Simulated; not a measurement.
The relaxed structure here is a generated cell of GaCuSe2: the first start was made by a random draw of sites in a space group, and the end was not matched to a known phase here, so it may be hypothetical. Known forms of GaCuSe2 include space group No. 122.

A relaxed structure of GaCuSe$_{2}$. Space group P2₁ (No. 4). Calculation: r2SCAN (plane waves to 500 eV, PAW, scalar-relativistic).

```xyz
8
Lattice="3.8512 0.0000 0.0000 0.0000 4.6901 0.0000 -0.9343 0.0000 8.9370" Properties=species:S:1:pos:R:3 pbc="T T T"
Cu     2.3549     0.1848     2.8819
Cu     0.5620     2.5299     6.0551
Ga     1.8460     4.1009     7.5063
Ga     1.0709     1.7559     1.4307
Se    -0.0276     1.0776     7.8662
Se     2.9445     3.4227     1.0708
Se     2.4922     1.7009     4.6868
Se     0.4247     4.0460     4.2502
```

```yaml
volume_per_atom: 20.18 Å³
band_gap: zero (metallic)
Density of states at the Fermi level: about 0.25 states/eV/atom (0.05 eV Fermi–Dirac broadening, 12×10×6 k-mesh)
shortest_distances: Cu–Se 2.36 Å; Cu–Ga 2.49 Å; Ga–Se 2.53 Å; Se–Se 2.98 Å
k-mesh: 12×10×6
```

Band energies at high-symmetry points (eV from the Fermi level; labels of this space group; no spin-orbit coupling), from −5 eV up to 5.0 eV:

```json
[
 {"point": "Γ", "energies": "-4.75 -4.60 -4.55 -4.30 -3.85 -3.49 -3.43 -3.23 -3.13 -3.06 -2.90 -2.84 -2.64 -2.21 -2.03 -1.61 -1.53 -0.34 -0.15 0.97 1.64 3.05 3.40 3.54 4.42"},
 {"point": "Z", "energies": "-4.94 -4.94 -4.08 -4.08 -3.79 -3.79 -3.34 -3.34 -3.18 -3.18 -2.76 -2.76 -2.20 -2.20 -2.00 -2.00 -1.30 -1.30 -0.89 -0.89 0.52 0.52 2.65 2.65 4.28 4.28 4.83 4.83"},
 {"point": "D", "energies": "-4.13 -4.13 -3.99 -3.99 -3.27 -3.27 -3.18 -3.18 -2.97 -2.97 -2.07 -2.07 -1.46 -1.46 -1.33 -1.33 -0.68 -0.68 0.48 0.48 2.68 2.68 3.86 3.86 4.52 4.52"},
 {"point": "B", "energies": "-4.65 -4.55 -4.35 -3.62 -3.39 -3.33 -3.16 -3.11 -2.94 -2.89 -2.71 -2.49 -2.20 -1.99 -1.58 -1.24 -1.07 0.83 0.95 1.57 2.51 3.02 3.69 3.74 4.78"},
 {"point": "A", "energies": "-4.93 -4.61 -4.51 -4.08 -4.02 -3.93 -3.54 -3.27 -3.04 -2.95 -2.90 -2.88 -2.66 -2.54 -2.30 -1.76 -1.56 -1.44 -1.06 -0.49 0.59 1.39 1.75 3.03 3.28 4.63 4.87"},
 {"point": "E", "energies": "-4.95 -4.95 -4.17 -4.17 -3.93 -3.93 -3.26 -3.26 -3.01 -3.01 -2.86 -2.86 -2.73 -2.73 -2.18 -2.18 -1.00 -1.00 1.49 1.49 3.63 3.63 4.56 4.56"},
 {"point": "C2", "energies": "-5.00 -5.00 -4.54 -4.54 -3.80 -3.80 -3.49 -3.49 -3.09 -3.09 -2.88 -2.88 -2.70 -2.70 -1.62 -1.62 -0.37 -0.37 1.00 1.00 3.36 3.36 3.60 3.60"},
 {"point": "Y2", "energies": "-4.62 -4.59 -4.51 -4.00 -3.91 -3.91 -3.65 -3.26 -3.19 -2.93 -2.88 -2.86 -2.63 -2.51 -2.24 -1.92 -1.78 -1.59 -1.16 -0.35 0.83 1.64 1.68 3.21 3.37 4.15 4.56"}
]
```

No spin polarisation in the result.
